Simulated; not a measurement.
CaGaN:
```yaml
crystal:
  lattice:
    - [3.59031, 0.00000, 0.00000]
    - [0.00000, 3.59031, 0.00000]
    - [0.00000, 0.00000, 7.56350]
  atoms:
    - { symbol: Ca, position: [0.50000, 0.00000, 0.64850] }
    - { symbol: Ca, position: [0.00000, 0.50000, 0.35150] }
    - { symbol: Ga, position: [0.00000, 0.50000, 0.91673] }
    - { symbol: Ga, position: [0.50000, 0.00000, 0.08327] }
    - { symbol: N, position: [0.00000, 0.50000, 0.67050] }
    - { symbol: N, position: [0.50000, 0.00000, 0.32950] }
```

Relaxed with PBE. Special points in fractions of this cell's reciprocal vectors: Γ (0.000, 0.000, 0.000); X (0.000, 0.500, 0.000); M (0.500, 0.500, 0.000); Z (0.000, 0.000, 0.500); R (0.000, 0.500, 0.500); A (0.500, 0.500, 0.500).

Q: List the band energies nearest the Fermi level at these points for PBE with spin–orbit coupling in a plane-wave PAW code.

A: In eV from the Fermi level; about four levels below and three above (degenerate sets whole), none deeper than 8.9 eV; points with the same levels are listed once.

```
k                    below                above
-  -----------------------  -------------------
Γ  -0.78 -0.78 -0.75 -0.75  2.12 2.12 2.13 2.13
X  -1.68 -1.68 -1.68 -1.68  3.56 3.56 3.56 3.56
M  -0.87 -0.87 -0.87 -0.87  3.67 3.67 3.67 3.67
Z  -0.86 -0.86 -0.84 -0.84  1.16 1.16 2.20 2.20
R  -1.69 -1.69 -1.69 -1.69  3.09 3.09 3.09 3.09
A  -0.08 -0.08 -0.08 -0.08  1.88 1.88 1.88 1.88
```

Space group P4/nmm. The workflow started from a Materials Project entry (that database holds measured and hypothetical structures alike); the Crystallography Open Database files this formula in space group No. 129, but the cells were not matched. Whether it is the stable phase at ambient conditions was not checked. The cell was relaxed with PBE under the symmetry of its start; of distortions, only those at the zone centre were tested.

Potentials: the later of the program's two PAW sets.
